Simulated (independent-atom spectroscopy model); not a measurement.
**X-ray reflectivity of W / GaP / Ni / Si**

Model calculation of the specular X-ray reflectivity by Parratt recursion with Névot-Croce roughness and Henke factors; no beam divergence or background; θ is the grazing angle of incidence, not 2θ. Photon energy 8047.8 eV; layers from the top.

```csv
layer,density (g/cm³),thickness (nm),roughness of its top (nm)
W,16.86,1.97,0.66
GaP,4.1,22.4,0.54
Ni,8.28,2,0.54
Si,2.33,substrate,0.67
```

(θ (°), log₁₀ R): (0.090, -0.02), (0.130, -0.03), (0.170, -0.04), (0.210, -0.05), (0.250, -0.07), (0.290, -0.20), (0.330, -0.48), (0.370, -0.50), (0.410, -1.11), (0.450, -0.77), (0.490, -0.79), (0.530, -1.28), (0.570, -1.32), (0.610, -1.05), (0.650, -1.20), (0.690, -1.72), (0.730, -1.63), (0.770, -1.39), (0.810, -1.52), (0.850, -2.01), (0.890, -2.04), (0.930, -1.75), (0.970, -1.82), (1.010, -2.24), (1.050, -2.49), (1.090, -2.16), (1.130, -2.13), (1.170, -2.45), (1.210, -2.91), (1.250, -2.65), (1.290, -2.51), (1.330, -2.70), (1.370, -3.20), (1.410, -3.23), (1.450, -2.98), (1.490, -3.04), (1.530, -3.42), (1.570, -3.81), (1.610, -3.56), (1.650, -3.49)

The reflectivity stays below one half from 0.33° on. Away from its ends the grid shows 8 minima deeper than 0.02 in log₁₀ R, and log₁₀ R is -3.5 at 1.65°.
